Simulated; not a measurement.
InF₃ in space group R-3c (No. 167; In on 6b, F on 18e) under volume change, r²SCAN (plane waves, PAW), shape and atoms relaxed at each volume.

```json
[
 {"V (Å³/atom)": "13.481", "E − E(relaxed) (meV/atom)": "8.3", "P (GPa)": "2.58", "gap on the k-mesh (eV)": "5.18"},
 {"V (Å³/atom)": "13.926", "E − E(relaxed) (meV/atom)": "3.0", "P (GPa)": "1.31", "gap on the k-mesh (eV)": "5.18"},
 {"V (Å³/atom)": "14.370", "E − E(relaxed) (meV/atom)": "0.6", "P (GPa)": "0.50", "gap on the k-mesh (eV)": "5.15"},
 {"V (Å³/atom)": "14.815", "E − E(relaxed) (meV/atom)": "0.0", "P (GPa)": "-0.01", "gap on the k-mesh (eV)": "5.13"},
 {"V (Å³/atom)": "15.259", "E − E(relaxed) (meV/atom)": "0.6", "P (GPa)": "-0.37", "gap on the k-mesh (eV)": "5.12"},
 {"V (Å³/atom)": "15.704", "E − E(relaxed) (meV/atom)": "2.1", "P (GPa)": "-0.65", "gap on the k-mesh (eV)": "5.10"},
 {"V (Å³/atom)": "16.148", "E − E(relaxed) (meV/atom)": "4.2", "P (GPa)": "-0.88", "gap on the k-mesh (eV)": "5.07"}
]
```

Question: What does a third-order Birch–Murnaghan fit to the pressures give for V₀, B₀ and B′?

Answer: V₀ = 14.78 Å³/atom, B₀ = 16.7 GPa, B′ = 11.9. The form describes this soft framework only roughly over so wide a range: near V₀ the tabulated pressures change more slowly with volume than the fit says, so its B₀ is somewhat too high.

Question: How does the gap respond to pressure near equilibrium?

Answer: It widens slightly under compression, from 5.12 eV at -0.37 GPa to 5.15 eV at 0.50 GPa, which is a few tens of meV per GPa (for the gap sampled on this mesh).

The workflow started from a Materials Project entry (that database holds measured and hypothetical structures alike); the Crystallography Open Database files this formula in space group No. 167, but the cells were not matched. Whether it is the stable phase at ambient conditions was not checked. The r²SCAN relaxation kept the symmetry of its start; whether a distortion lowers the energy is not shown. Spin–orbit coupling is left out wherever it is not named.

Potentials: the later of the program's two PAW sets.
